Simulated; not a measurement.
## CeRe2: relaxation

Run with:

```bash
dft run input.yaml --threads 2 --pin off --max-ram 3584MiB --backend cpu --events-out ev --progress --plain --runs-dir out
```

Input:

```yaml
crystal:
  lattice:
    - [0.0, 3.085806, 3.085806]
    - [3.085806, 0.0, 3.085806]
    - [3.085806, 3.085806, 0.0]
  atoms:
    - { symbol: Ce, position: [0.0, 0.0, 0.0] }
    - { symbol: Re, position: [0.25, 0.25, 0.25] }
    - { symbol: Re, position: [0.75, 0.75, 0.75] }
kpoints:
  mp_grid: { grid: [7, 7, 7], shift: [0, 0, 0] }
magnetization:
  spin_polarized: false
scf:
  occupations: { method: methfessel_paxton, width: 0.0635 }
  lower_state_search: "off"
hamiltonian:
  pseudopotentials: { kind: paw }
  xc: r2scan
basis:
  ecutwfc: 500
  fft_grid_basis: typed
relax:
  max_steps: 60
  cell: { p_target: 0.0 }
  f_tol: 0.03
output:
  forces: true
  stress: true
  eigenvalues: true
  bader: true
  populations: true
  elf: true
  write_potential: true
  volumetric_format: npy
  dos:
    e_range: [-12, 8]
    de: 0.05
    projected: { site_lists: { Ce: [Ce], Re: [Re] } }
checkpoint:
  read: saved_state
```

Origin of the cell: a known structure type with other elements, at an estimated volume, so it need not be a known compound.

The saved state is a converged single point of the same cell.

Steps («new basis» is an SCF on plane waves selected anew at the same cell):

```json
{"step": "1", "ΔF (meV/atom)": "0.0", "max force component (eV/Å)": "0.000", "P (GPa)": "-2.57", "volume (Å³)": "58.77", "SCF iterations": "10", "step was": "accepted"}
{"step": "2", "ΔF (meV/atom)": "3.8", "max force component (eV/Å)": "0.000", "P (GPa)": "4.55", "volume (Å³)": "56.33", "SCF iterations": "8", "step was": "rejected"}
{"step": "3", "ΔF (meV/atom)": "-2.7", "max force component (eV/Å)": "0.000", "P (GPa)": "-0.20", "volume (Å³)": "57.86", "SCF iterations": "11", "step was": "accepted"}
{"step": "4", "ΔF (meV/atom)": "-2.8", "max force component (eV/Å)": "0.000", "P (GPa)": "0.01", "volume (Å³)": "57.79", "SCF iterations": "5", "step was": "accepted"}
{"step": "5", "ΔF (meV/atom)": "-2.7", "max force component (eV/Å)": "0.000", "P (GPa)": "0.01", "volume (Å³)": "57.79", "SCF iterations": "7", "step was": "new basis"}
```

Step 1, with forces in eV/Å:

```xyz
3
Lattice="0.000 3.086 3.086 3.086 0.000 3.086 3.086 3.086 0.000" Properties=species:S:1:pos:R:3:forces:R:3 pbc="T T T" step=1
Ce    0.000    0.000    0.000    0.000    0.000    0.000
Re    1.543    1.543    1.543    0.000    0.000    0.000
Re    4.629    4.629    4.629    0.000    0.000    0.000
```

Step 3, with forces in eV/Å:

```xyz
3
Lattice="0.000 3.070 3.070 3.070 0.000 3.070 3.070 3.070 0.000" Properties=species:S:1:pos:R:3:forces:R:3 pbc="T T T" step=3
Ce    0.000    0.000    0.000    0.000    0.000    0.000
Re    1.535    1.535    1.535    0.000    0.000    0.000
Re    4.605    4.605    4.605    0.000    0.000    0.000
```

Step 5, with forces in eV/Å:

```xyz
3
Lattice="0.000 3.069 3.069 3.069 0.000 3.069 3.069 3.069 0.000" Properties=species:S:1:pos:R:3:forces:R:3 pbc="T T T" step=5
Ce    0.000    0.000    0.000    0.000    0.000    0.000
Re    1.534    1.534    1.534    0.000    0.000    0.000
Re    4.603    4.603    4.603    0.000    0.000    0.000
```

```yaml
Free_energy_lowered_by: 2.7 meV/atom
Volume_change: -1.67 %
Final_pressure: 0.01 GPa
Relaxation_steps_listed: 5
```

Caveats: f shells without a U or exact exchange are poorly placed; no spin polarisation, so a magnetic state may lie lower; no spin-orbit coupling, though heavy elements are present; the relaxation held the start's symmetry, so the end may be a saddle point.

It ran for 33 s on 2 threads of Arm Neoverse V1 (shared host), peak memory 0.52 GiB, from a saved density.
